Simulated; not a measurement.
MgInGaO₄:
```
MgInGaO4
1.0
    1.67200     0.96533     8.43274
   -1.67200     0.96533     8.43274
    0.00000    -1.93066     8.43274
In Ga Mg O
1 1 1 4
Cartesian
  0.00000   0.00000  25.24699
  0.00000   0.00000   5.37270
  0.00000   0.00000  19.84575
  0.00000   0.00000   3.41749
  0.00000   0.00000  22.16207
  0.00000   0.00000   7.30048
  0.00000   0.00000  17.84741
```

Relaxed with PBEsol. Special points in fractions of this cell's reciprocal vectors: Γ (0.000, 0.000, 0.000); T (0.500, 0.500, 0.500); H2 (0.825, 0.175, 0.500); H0 (0.500, -0.175, 0.175); L (0.500, 0.000, 0.000); S0 (0.338, -0.338, 0.000); S2 (0.662, 0.000, 0.338); F (0.500, 0.000, 0.500).

**Question.** List the band energies nearest the valence-band maximum at these points for the unnamed program at the PBEsol level (PAW).

**Answer.** In eV from the valence-band maximum; about four levels below and three above (degenerate sets whole), none deeper than 8.9 eV; points with the same levels are listed once.

```csv
k,below,above
Γ,-0.59 -0.59 -0.20 -0.20 -0.14,2.07 4.98 6.04
T,-0.65 -0.65 -0.19 -0.19,3.23 3.81 6.28
H2,-1.14 -0.61 -0.22 -0.10,6.91 8.07 8.31
L,-0.75 -0.47 -0.17 -0.08,5.73 6.46 7.46
S0,-1.16 -0.61 -0.22 -0.10,6.91 8.08 8.32
F,-0.87 -0.81 -0.46 -0.01,5.82 6.29 7.49
```

Space group R3m. The cell is a constructed one: a structure type filled with these elements; neither database checked (COD, Materials Project) lists it. Its standing as an ambient phase is unchecked. Symmetry was held in the PBEsol relaxation; of distortions, only those at the zone centre were tested. Spin–orbit coupling is left out wherever it is not named.

Potentials: the earlier of the program's two PAW sets. The files were generated under PBE; for other functionals the program regenerates the frozen cores, and for LDA and PBEsol the local potential too.
